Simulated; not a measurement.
A starting guess for Al3GaAs4:

```xyz
8
Lattice="4.0015 0.0000 0.0000 0.0000 4.0015 0.0000 0.0000 0.0000 11.3180" Properties=species:S:1:pos:R:3 pbc="T T T"
Ga     0.0000     0.0000     0.0000
As     2.0008     0.0000     1.4119
Al     2.0008     2.0008     2.8257
As     0.0000     2.0008     4.2414
Al     0.0000     0.0000     5.6590
As     2.0008     0.0000     7.0766
Al     2.0008     2.0008     8.4923
As     0.0000     2.0008     9.9061
```

Q: What pressure and largest force component does the unnamed program at the PBEsol level (PAW) find here?

A: 0.5 GPa and 0.02 eV/Å.

Q: Cell and atoms are relaxed under the start's symmetry. What changes?

A: The volume grows by 0.6 % and the energy changes by 0 meV/atom; space group P-4m2. Structure at the end of this first relaxation, on a coarse k-mesh:
```xyz
8
Lattice="4.0142 0.0000 0.0000 0.0000 4.0142 0.0000 0.0000 0.0000 11.3189" Properties=species:S:1:pos:R:3 pbc="T T T"
Ga     0.0000     0.0000     0.0000
As     2.0071     0.0000     1.4142
Al     2.0071     2.0071     2.8260
As     0.0000     2.0071     4.2423
Al     0.0000     0.0000     5.6594
As     2.0071     0.0000     7.0766
Al     2.0071     2.0071     8.4929
As     0.0000     2.0071     9.9047
```

The start of the workflow was typed in or built on a structure type; neither database checked (COD, Materials Project) lists it. Its standing as an ambient phase is unchecked. The PBEsol relaxation kept the symmetry of its start; its stability against distortions is not shown here.

Potentials: the earlier of the program's two PAW sets. The files were generated under PBE; for other functionals the program regenerates the frozen cores, and for LDA and PBEsol the local potential too.
